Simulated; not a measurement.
A starting guess for Mg:

```yaml
crystal:
  lattice:
    - [0.00000, 4.11342, 4.11342]
    - [4.11342, 0.00000, 4.11342]
    - [4.11342, 4.11342, 0.00000]
  atoms:
    - { symbol: Mg, position: [0.75000, 0.75000, 0.75000] }
    - { symbol: Mg, position: [0.50000, 0.50000, 0.50000] }
    - { symbol: Mg, position: [0.12500, 0.62500, 0.12500] }
    - { symbol: Mg, position: [0.12500, 0.12500, 0.12500] }
    - { symbol: Mg, position: [0.62500, 0.12500, 0.12500] }
    - { symbol: Mg, position: [0.12500, 0.12500, 0.62500] }
```

Question: What pressure does the unnamed program at the PBEsol level (PAW) find here?

Answer: 0.3 GPa.

Question: Cell and atoms are relaxed under the start's symmetry. What changes?

Answer: The volume grows by 0.6 % and the energy changes by 0 meV/atom; space group Fd-3m. Structure at the end of this first relaxation, on a coarse k-mesh:
```yaml
crystal:
  lattice:
    - [0.00000, 4.12154, 4.12154]
    - [4.12154, 0.00000, 4.12154]
    - [4.12154, 4.12154, 0.00000]
  atoms:
    - { symbol: Mg, position: [0.75000, 0.75000, 0.75000] }
    - { symbol: Mg, position: [0.50000, 0.50000, 0.50000] }
    - { symbol: Mg, position: [0.12500, 0.62500, 0.12500] }
    - { symbol: Mg, position: [0.12500, 0.12500, 0.12500] }
    - { symbol: Mg, position: [0.62500, 0.12500, 0.12500] }
    - { symbol: Mg, position: [0.12500, 0.12500, 0.62500] }
```

The start of the workflow was typed in or built on a structure type; neither database checked (COD, Materials Project) lists it. It is not the phase usual at ambient conditions (space group No. 194). The cell was relaxed with PBEsol under the symmetry of its start; its stability against distortions is not shown here.

Potentials: the earlier of the program's two PAW sets. The files were generated under PBE; for other functionals the program regenerates the frozen cores, and for LDA and PBEsol the local potential too.
